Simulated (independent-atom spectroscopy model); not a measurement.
Angle-resolved photoemission from 1.1 nm Ni on Al₂O₃

Simulated: angle-resolved photoelectron peak ratio of a uniform film on a substrate, with effective attenuation lengths from TPP-2M inelastic mean free paths (nominal band gaps) corrected for elastic scattering by the single-scattering albedo, Dirac-Hartree-Slater cross sections, magic-angle geometry in the dipole approximation. Angles are from the surface normal. Film Ni (8.67 g/cm³) on Al₂O₃ (3.95 g/cm³), photon energy 5414.7 eV, peaks Ni 2s (film) and Al 1s (substrate).

Attenuation lengths: 4.52 nm for the film peak in the film, 4.01 nm for the substrate peak in the film and 6.94 nm in the substrate.

The ratio is R = R∞·[1 − exp(−d/(L_f cos θ))]/exp(−d/(L_s cos θ)), with L_f and L_s the first two lengths and R∞ = 1.074 the ratio of the bulk signals, which holds the third.

| emission angle (°) | film/substrate ratio |
| --- | --- |
| 0 | 0.305 |
| 10 | 0.311 |
| 20 | 0.328 |
| 30 | 0.361 |
| 40 | 0.418 |
| 45 | 0.461 |
| 50 | 0.519 |
| 55 | 0.599 |
